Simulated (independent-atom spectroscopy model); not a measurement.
**X-ray reflectivity of VO₂ / Co / CuO / GaN**

Simulated: specular X-ray reflectivity by Parratt recursion with Névot-Croce roughness and Henke factors; no beam divergence or background; θ is the grazing angle of incidence, not 2θ. Photon energy 10000 eV; layers from the top.

| layer | density (g/cm³) | thickness (nm) | roughness of its top (nm) |
| --- | --- | --- | --- |
| VO₂ | 4.19 | 19.6 | 0.3 |
| Co | 8.26 | 2.14 | 0.7 |
| CuO | 5.43 | 11.3 | 0.71 |
| GaN | 6.15 | substrate | 0.61 |

(θ (°), log₁₀ R): (0.070, -0.01), (0.090, -0.01), (0.110, -0.02), (0.130, -0.02), (0.150, -0.03), (0.170, -0.04), (0.190, -0.05), (0.210, -0.07), (0.230, -0.11), (0.250, -0.37), (0.270, -2.08), (0.290, -0.97), (0.310, -0.81), (0.330, -1.00), (0.350, -1.47), (0.370, -2.60), (0.390, -2.59), (0.410, -1.89), (0.430, -1.67), (0.450, -1.62), (0.470, -1.72), (0.490, -1.99), (0.510, -2.58), (0.530, -3.68), (0.550, -2.64), (0.570, -2.25), (0.590, -2.14), (0.610, -2.18), (0.630, -2.35), (0.650, -2.67), (0.670, -3.27), (0.690, -4.82), (0.710, -3.31), (0.730, -2.83), (0.750, -2.64), (0.770, -2.62), (0.790, -2.73), (0.810, -3.02), (0.830, -3.60), (0.850, -5.67), (0.870, -3.85), (0.890, -3.37), (0.910, -3.18), (0.930, -3.14), (0.950, -3.20), (0.970, -3.38), (0.990, -3.75), (1.010, -4.55), (1.030, -4.89), (1.050, -3.96)

The reflectivity stays below one half from 0.25° on. Away from its ends the grid shows 6 minima deeper than 0.02 in log₁₀ R, and log₁₀ R is -4.0 at 1.05°.
